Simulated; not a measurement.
Relaxed TaC (rock salt):

```
TaC
1.0
    0.00000     4.46231     4.46231
    2.23115     2.23115     4.46231
    2.23115     2.23115     0.00000
C Ta
2 2
Direct
  0.00000   0.00000   0.00000
  0.50000   0.00000   0.00000
  0.00000   0.50000   0.50000
  0.50000   0.50000   0.50000
```

A phonon eigenvector at X = (0.5, 0.5, 0.0) is frozen into this cell: atom i moves by Q times the vector below, so Q is the largest atomic displacement, in Å. The cell is held. (q is in reciprocal vectors of the primitive cell; the cell shown is doubled to hold the pattern.)

| atom | x | y | z |
|---|---|---|---|
| C1 | 0.000 | 0.000 | -1.000 |
| C2 | 0.000 | 0.000 | 1.000 |
| Ta3 | 0.000 | 0.000 | 0.016 |
| Ta4 | 0.000 | 0.000 | -0.016 |

Method: r2SCAN (plane waves to 500 eV, PAW, scalar-relativistic). k mesh 18×18×18 (Γ-centred), Fermi-Dirac smearing 0.05 eV. Energies are smeared free energies. With partly filled bands, energies and forces of such displacements shift with the k mesh and the smearing. Spin-orbit coupling is left out, though Ta is heavy. TaC is run without spin polarisation. TaC was relaxed with its symmetry unable to fall. ΔE is measured from the undisplaced structure. The last digit holds for this mesh only.

| Q (Å) | ΔE (meV/cell) |
|---|---|
| -0.1000 | 168.2 |
| -0.0833 | 116.5 |
| -0.0667 | 74.5 |
| -0.0500 | withheld |
| -0.0333 | 18.6 |
| -0.0167 | 4.7 |
| 0.0000 | 0.0 |
| 0.0167 | 4.7 |
| 0.0333 | 18.6 |
| 0.0500 | withheld |
| 0.0667 | 74.5 |
| 0.0833 | 116.5 |
| 0.1000 | 168.2 |

Fit an even polynomial form (powers 2, 4) to the given rows and predict ΔE at Q = -0.0500.

Least squares on the 11 given rows: ΔE = (16710)·Q² + (11360)·Q⁴, in meV/cell with Q in Å; root-mean-square residual 0.04 meV/cell. At -0.0500 the fit gives 41.8 meV/cell; the calculation gives 41.9 meV/cell, so the interpolation is off by -0.1 (-0.2 %). The quadratic term alone would give 41.8 meV/cell.

(A displaced cell: forces are minus the slopes of the energy, force constants its curvatures, and phonons follow from these.)
